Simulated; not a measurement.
BeMo₂:
```xyz
6
Lattice="0.0000 3.5843 3.5843 3.5843 0.0000 3.5843 3.5843 3.5843 0.0000" Properties=species:S:1:pos:R:3 pbc="T T T"
Mo     4.4804     4.4804     4.4804
Mo     4.4804     2.6882     2.6882
Mo     2.6882     4.4804     2.6882
Mo     2.6882     2.6882     4.4804
Be     1.7921     1.7921     1.7921
Be     0.0000     0.0000     0.0000
```

Relaxed with PBEsol. Special points in fractions of this cell's reciprocal vectors: Γ (0.000, 0.000, 0.000); X (0.500, 0.000, 0.500); U (0.625, 0.250, 0.625); K (0.375, 0.375, 0.750); L (0.500, 0.500, 0.500); W (0.500, 0.250, 0.750).

Problem. List the band energies nearest the Fermi level at these points for PBEsol with spin–orbit coupling in a plane-wave PAW code.

Solution. In eV from the Fermi level; about four levels below and three above (degenerate sets whole), none deeper than 8.9 eV; … stands for higher levels left out; points with the same levels are listed once.

| k | below | above |
|---|---|---|
| Γ | -3.04 -3.04 -3.04 -3.04 | 1.27 1.27 1.30 1.30 |
| X | -0.15 -0.15 -0.15 -0.15 | … |
| U | -1.04 -1.04 -0.41 -0.41 | 0.50 0.50 0.53 0.53 |
| L | -0.16 -0.16 -0.11 -0.11 | 1.95 1.95 2.06 2.06 |
| W | -1.07 -1.07 -1.01 -1.01 | 0.08 0.08 0.15 0.15 |

Space group Fd-3m (cubic Laves (MgCu2 type)). A made-up cell: these elements were put on the sites of a structure type; neither database checked (COD, Materials Project) lists it. Its standing as an ambient phase is unchecked. The PBEsol relaxation kept the symmetry of its start; phonons show weakly imaginary modes. No spin polarisation was allowed.

Potentials: the earlier of the program's two PAW sets. The files were generated under PBE; for other functionals the program regenerates the frozen cores, and for LDA and PBEsol the local potential too.
